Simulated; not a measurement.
A starting guess for LiHg:

```
CELL_PARAMETERS angstrom
      3.28700     0.00000     0.00000
      0.00000     3.28700     0.00000
      0.00000     0.00000     3.28700
ATOMIC_POSITIONS crystal
  Li 0.00000 0.00000 0.00000
  Hg 0.50000 0.50000 0.50000
```

Task: What pressure does PBEsol (plane waves, PAW) find here?

Result: -1.2 GPa.

Task: Cell and atoms are relaxed under the start's symmetry. What changes?

Result: The volume shrinks by 3.1 % and the energy changes by -2 meV/atom; space group Pm-3m. Structure at the end of this first relaxation, on a coarse k-mesh:
```
CELL_PARAMETERS angstrom
      3.25222     0.00000     0.00000
      0.00000     3.25222     0.00000
      0.00000     0.00000     3.25222
ATOMIC_POSITIONS crystal
  Li 0.00000 0.00000 0.00000
  Hg 0.50000 0.50000 0.50000
```

The workflow started from an entry of the Crystallography Open Database (COD). Its standing as an ambient phase is unchecked. Symmetry was held in the PBEsol relaxation; whether a distortion lowers the energy is not shown. Spin–orbit coupling is left out wherever it is not named.

Potentials: the later of the program's two PAW sets.
